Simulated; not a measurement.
The start is a relaxed ZrN cell, doubled along one cell vector, shaken by Gaussian noise of σ = 0.08 Å a coordinate. A full variable-cell relaxation at zero pressure is run with PBEsol (plane waves to 420 eV, PAW, scalar-relativistic). The first steps use a coarse 9×5×9 k-mesh.

The start:
```
ZrN
1.0
    0.00000     2.27612     2.27612
    4.55225     0.00000     4.55225
    2.27612     2.27612     0.00000
N Zr
2 2
Direct
  0.03033   0.96419   0.02125
  0.02636   0.49867   0.01008
  0.52964   0.25015   0.45842
  0.48036   0.77437   0.50623
```

Task: What pressure does the first self-consistent step give?

Result: +7 GPa (positive: the cell is compressed).

Task: Is the parent structure recovered?

Result: The parent structure is recovered, Fm-3m (No. 225).

Task: How do the shortest distances between atoms change?

Result: The closest pairs of elements (up to four, under 3.6 Å), start → end: N–Zr 2.05 → 2.28 Å; N–N 3.02 → 3.22 Å; Zr–Zr 3.07 → 3.22 Å.

Task: Is the relaxed structure metallic? Give its gap.

Result: Zero (metallic).

The end point of the relaxation:

```cif
data_N4Zr4
_chemical_formula_sum 'N4 Zr4'
_space_group_name_H-M_alt 'Fm-3m'
_space_group_IT_number 225
_space_group_name_Hall '-F 4 2 3'
_cell_length_a 4.55221
_cell_length_b 4.55221
_cell_length_c 4.55221
_cell_angle_alpha 90.000
_cell_angle_beta 90.000
_cell_angle_gamma 90.000
loop_
_atom_site_label
_atom_site_type_symbol
_atom_site_symmetry_multiplicity
_atom_site_Wyckoff_symbol
_atom_site_fract_x
_atom_site_fract_y
_atom_site_fract_z
_atom_site_occupancy
N1 N 4 b 0.50000 0.50000 0.50000 1
Zr1 Zr 4 a 0.00000 0.00000 0.00000 1
```
(The calculation used a cell of 2 atoms; values per cell refer to that cell.)

Final values are on a 18×18×18 k-mesh of the relaxed cell. No spin polarisation in the result. The relaxed primitive cell holds an odd number of electrons. A magnetic state may lie lower.
